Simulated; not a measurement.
**A Si vacancy in 4H-SiC, 95 atoms, charge +2**

All numbers below come from an electronic-structure code, DFT, PBEsol, PAW, plane waves.

Command:

```sh
dft run in.yaml --threads 4 --pin off --max-ram 42750MiB --runs-dir r --events-out ev --progress --plain --backend cuda --devices 0, --max-vram 37GiB
```

The input less its lattice and atoms:

```yaml
crystal:
  symmetry: { detect: false }
kpoints:
  mp_grid: { grid: [1, 1, 1], shift: [0.25, 0.25, 0.25] }
hamiltonian:
  xc: pbesol
total_charge: 2
scf:
  occupations: { method: fermi_dirac, width: 0.01 }
relax:
  f_tol: 0.03
  max_steps: 80
  escape_saddle: false
  adjacent_minimum: "off"
output:
  forces: true
  eigenvalues: true
  populations: true
  charged_corrections: { epsilon: 9.7 }
```

Start:

```xyz
95
Lattice="9.2342 0.0000 0.0000 0.0000 10.6627 0.0000 0.0000 0.0000 10.0759" Properties=species:S:1:pos:R:3 pbc="T T T"
Si    0.0232    0.0208    5.0494
Si    3.1088    0.0120    5.0314
Si    1.5284    2.6780    5.0261
Si    0.0116    5.3309    5.0266
Si    6.1715   10.6566    5.0154
Si    4.6257    2.6438    5.0466
Si    1.5165    8.0020    5.0683
Si    7.7005    2.6941    5.0198
Si    6.1589    5.3449    5.0287
Si    4.6130    8.0015    5.0276
Si    7.7107    8.0255    5.0452
Si    0.0088    1.7954    2.5230
Si    3.1172    1.7890    2.5044
Si    1.5309    4.4143    2.4925
Si    9.2276    7.1012    2.5062
Si    6.1562    1.7632    2.5162
Si    4.5828    4.4375    2.4901
Si    3.1179    7.1125    2.5496
Si    1.5263    9.8032    2.4721
Si    7.7005    4.4051    2.5405
Si    6.1356    7.1291    2.5085
Si    4.6378    9.8092    2.4972
Si    7.7356    9.8040    2.5389
Si    1.5084    0.9109    7.5372
Si    9.1884    3.5386    7.5147
Si    4.6545    0.8627    7.5669
Si    3.0904    3.5337    7.5550
Si    1.5364    6.2294    7.5494
Si    0.0000    8.8869    7.5394
Si    7.6790    0.8660    7.5605
Si    6.1612    3.5531    7.5675
Si    4.6197    6.2168    7.5355
Si    3.0725    8.8897    7.5547
Si    7.6899    6.2019    7.5446
Si    6.1794    8.8817    7.5530
Si    9.1916   10.6498   10.0615
Si    3.1054    0.0058   10.0591
Si    1.5064    2.6648    0.0200
Si    9.2333    5.3396    0.0158
Si    6.1673    0.0216    0.0138
Si    4.6104    2.6475    0.0073
Si    3.0685    5.3690    0.0051
Si    1.5197    8.0342   10.0663
Si    7.6866    2.6658   10.0575
Si    6.1086    5.3303    0.0170
Si    4.6323    7.9863   10.0321
Si    7.6851    7.9801    0.0190
C     0.0272    0.0063    1.8844
C     3.0435    0.0216    1.8987
C     1.5403    2.6611    1.8759
C     0.0219    5.3392    1.8904
C     6.1710    0.0148    1.8974
C     4.5875    2.6456    1.8669
C     3.0836    5.3148    1.8781
C     1.5370    7.9656    1.8875
C     7.6973    2.6556    1.8975
C     6.1452    5.3141    1.8765
C     4.6192    7.9578    1.8869
C     7.7165    8.0033    1.9030
C     0.0235   10.6487    6.9369
C     3.0663    0.0191    6.9442
C     1.5301    2.6712    6.9265
C     0.0005    5.3282    6.9089
C     6.1551   10.6490    6.9097
C     4.6082    2.6725    6.9160
C     3.0787    5.3493    6.9308
C     1.5196    8.0134    6.9551
C     7.6844    2.6884    6.9432
C     6.1686    5.3242    6.9016
C     4.6254    8.0029    6.9409
C     7.7005    7.9819    6.9373
C     0.0164    1.7704    4.3927
C     3.0747    1.8035    4.4127
C     1.5473    4.4426    4.4395
C     0.0395    7.0782    4.4054
C     6.1360    1.8100    4.4249
C     4.6220    4.4259    4.4207
C     3.0883    7.0712    4.4147
C     1.5109    9.7672    4.4051
C     7.6863    4.4788    4.4074
C     6.1281    7.1250    4.4014
C     4.6181    9.7515    4.4129
C     7.7292    9.7832    4.4219
C     1.5345    0.8781    9.4755
C     9.2253    3.5513    9.4842
C     4.5816    0.8868    9.4289
C     3.0343    3.5651    9.4607
C     1.5183    6.2168    9.4395
C     9.2282    8.8623    9.4460
C     7.7135    0.8880    9.4454
C     6.1757    3.5633    9.4920
C     4.6182    6.1893    9.4614
C     3.0528    8.9099    9.4227
C     7.6966    6.2399    9.4615
C     6.1436    8.8850    9.4552
```

Steps:

```json
{"step": "start", "energy less the first (eV)": "0.000", "largest force component (eV/Å)": "1.583"}
{"step": "1", "energy less the first (eV)": "-1.496", "largest force component (eV/Å)": "0.816"}
{"step": "2", "energy less the first (eV)": "-1.974", "largest force component (eV/Å)": "0.131"}
{"step": "3", "energy less the first (eV)": "-1.984", "largest force component (eV/Å)": "0.037"}
{"step": "4", "energy less the first (eV)": "-1.985", "largest force component (eV/Å)": "0.008"}
```

End:

```xyz
95
Lattice="9.2342 0.0000 0.0000 0.0000 10.6627 0.0000 0.0000 0.0000 10.0759" Properties=species:S:1:pos:R:3 pbc="T T T"
Si    9.2291   10.6495    5.0473
Si    3.0785   10.6489    5.0398
Si    1.5604    2.6377    5.0591
Si    9.2171    5.3791    5.0681
Si    6.1544   10.6591    5.0433
Si    4.5959    2.6470    5.0597
Si    1.5056    7.9842    5.0634
Si    7.6903    2.6620    5.0407
Si    6.1447    5.3680    5.0646
Si    4.6386    7.9875    5.0606
Si    7.6875    8.0128    5.0411
Si    0.0027    1.7787    2.5048
Si    3.0817    1.7720    2.5063
Si    1.5359    4.4444    2.4909
Si    9.2306    7.1154    2.5103
Si    6.1594    1.7787    2.5082
Si    4.6314    4.4364    2.5016
Si    3.0788    7.1157    2.5007
Si    1.5420    9.7746    2.5084
Si    7.6963    4.4418    2.5003
Si    6.1606    7.1122    2.5087
Si    4.6181    9.7746    2.5105
Si    7.6970    9.7803    2.5132
Si    1.5351    0.8758    7.5610
Si    9.2276    3.5515    7.5559
Si    4.6165    0.8760    7.5620
Si    3.0773    3.5149    7.5429
Si    1.5041    6.2387    7.5516
Si    9.2217    8.8933    7.5645
Si    7.6930    0.8895    7.5579
Si    6.1583    3.5518    7.5571
Si    4.6465    6.2410    7.5522
Si    3.0740    8.8884    7.5605
Si    7.6903    6.2332    7.5669
Si    6.1605    8.8948    7.5633
Si    9.2318    0.0019   10.0725
Si    3.0786    0.0022   10.0734
Si    1.5322    2.6609   10.0603
Si    9.2252    5.3297   10.0620
Si    6.1577    0.0031   10.0747
Si    4.6262    2.6590   10.0616
Si    3.0809    5.3329   10.0604
Si    1.5364    8.0079   10.0667
Si    7.6943    2.6620   10.0690
Si    6.1645    5.3292   10.0656
Si    4.6197    8.0089   10.0668
Si    7.6944    8.0032    0.0016
C     0.0011    0.0014    1.8838
C     3.0791   10.6611    1.8834
C     1.5464    2.6638    1.8767
C     0.0004    5.3412    1.8754
C     6.1571    0.0015    1.8861
C     4.6157    2.6601    1.8726
C     3.0838    5.3297    1.8977
C     1.5325    7.9975    1.8794
C     7.6975    2.6672    1.8817
C     6.1613    5.3389    1.8765
C     4.6242    7.9972    1.8797
C     7.6956    8.0022    1.8869
C     9.2296    0.0007    6.9246
C     3.0754   10.6589    6.9230
C     1.5329    2.6563    6.9301
C     9.2224    5.3342    6.9344
C     6.1547    0.0016    6.9216
C     4.6205    2.6545    6.9323
C     3.0754    5.3311    7.1596
C     1.5293    8.0037    6.9352
C     7.6928    2.6662    6.9202
C     6.1618    5.3335    6.9342
C     4.6188    8.0054    6.9334
C     7.6905    8.0019    6.9244
C     0.0059    1.7741    4.4009
C     3.0800    1.7654    4.4047
C     1.3664    4.3532    4.3541
C     9.2196    7.1222    4.4069
C     6.1590    1.7810    4.4025
C     4.7825    4.3491    4.3586
C     3.0695    7.2847    4.3591
C     1.5434    9.7691    4.4030
C     7.6976    4.4371    4.3983
C     6.1606    7.1169    4.4054
C     4.6165    9.7730    4.4055
C     7.6943    9.7856    4.4063
C     1.5382    0.8848    9.4480
C     9.2323    3.5550    9.4459
C     4.6170    0.8846    9.4484
C     3.0783    3.5550    9.4577
C     1.5396    6.2217    9.4630
C     9.2302    8.8890    9.4503
C     7.6946    0.8892    9.4476
C     6.1584    3.5552    9.4461
C     4.6199    6.2238    9.4622
C     3.0769    8.8879    9.4493
C     7.6954    6.2265    9.4497
C     6.1584    8.8905    9.4510
```

The calculation finished and met its thresholds.

Time: 6.4 s of wall time on one NVIDIA H100 with 4 processor threads, on a host shared with other runs; peak host memory 1.4 GiB.

(1) How much energy did the relaxation gain, and which atom moved most?

Results:

(1) 1.98 eV in 4 steps, from a start with small random displacements; atom 66 (C) moved 0.23 Å, the median atom 0.03 Å (drift of the whole cell removed).
